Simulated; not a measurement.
CsSnBr3 (cubic perovskite)

```
CsSnBr3
1.0
    5.76450     0.00000     0.00000
    0.00000     5.76450     0.00000
    0.00000     0.00000     5.76450
Cs Sn Br
1 1 3
Direct
  0.00000   0.00000   0.00000
  0.50000   0.50000   0.50000
  0.00000   0.50000   0.50000
  0.50000   0.50000   0.00000
  0.50000   0.00000   0.50000
```

The relaxed cell is deformed in two ways at once: its volume V is scaled, and at that volume it is stretched along z (the c axis of the conventional cell) so that c/a changes. Fractional atomic positions are held.

Level of theory: PBEsol (plane waves to 420 eV, PAW, scalar-relativistic). k mesh 6×6×6 (Γ-centred), Fermi-Dirac smearing 0.05 eV. Stress and pressure are positive under compression. CsSnBr3 was placed on the cubic-perovskite prototype, the structure it takes at about room temperature and above; on cooling it distorts to lower symmetry. CsSnBr3 was relaxed with its symmetry unable to fall.

Changes of σzz (GPa) from the point V/V₀ = 1.000, (c/a)/(c/a)₀ = 1.000 when one coordinate moves alone (two changes are said to add if the coupling is within 5 % of the smaller one, nearly so within 20 %):

| point | change |
|---|---|
| V/V₀ = 1.000, (c/a)/(c/a)₀ = 0.920 | 3.219 |
| V/V₀ = 1.000, (c/a)/(c/a)₀ = 0.947 | 1.947 |
| V/V₀ = 1.000, (c/a)/(c/a)₀ = 0.973 | 0.885 |
| V/V₀ = 0.960, (c/a)/(c/a)₀ = 1.000 | 0.977 |
| V/V₀ = 0.973, (c/a)/(c/a)₀ = 1.000 | 0.628 |
| V/V₀ = 0.987, (c/a)/(c/a)₀ = 1.000 | 0.304 |
| V/V₀ = 1.013, (c/a)/(c/a)₀ = 1.000 | -0.285 |
| V/V₀ = 1.027, (c/a)/(c/a)₀ = 1.000 | -0.550 |
| V/V₀ = 1.040, (c/a)/(c/a)₀ = 1.000 | -0.798 |
| V/V₀ = 1.000, (c/a)/(c/a)₀ = 1.027 | -0.730 |
| V/V₀ = 1.000, (c/a)/(c/a)₀ = 1.053 | -1.326 |
| V/V₀ = 1.000, (c/a)/(c/a)₀ = 1.080 | -1.804 |

Do the two effects add at V/V₀ = 1.013, (c/a)/(c/a)₀ = 1.080? Give the computed change.

The sum of the single changes is -0.285 + (-1.804) = -2.089; the calculation gives -1.978, so the coupling contributes 0.111 (over 20 % of the smaller single change, not additive).

What is the change at V/V₀ = 0.973, (c/a)/(c/a)₀ = 1.053, where both move, and how far is it from the sum?

The sum of the single changes is 0.628 + (-1.326) = -0.698; the calculation gives -0.857, so the coupling contributes -0.159 (over 20 % of the smaller single change, not additive).

Do the two effects add at V/V₀ = 1.027, (c/a)/(c/a)₀ = 0.973? Give the computed change.

The sum of the single changes is -0.550 + (0.885) = 0.335; the calculation gives 0.248, so the coupling contributes -0.087 (under 20 % of the smaller single change, nearly additive).

(Under strain, the slope of the energy per volume gives the stress and its curvature an elastic modulus.)
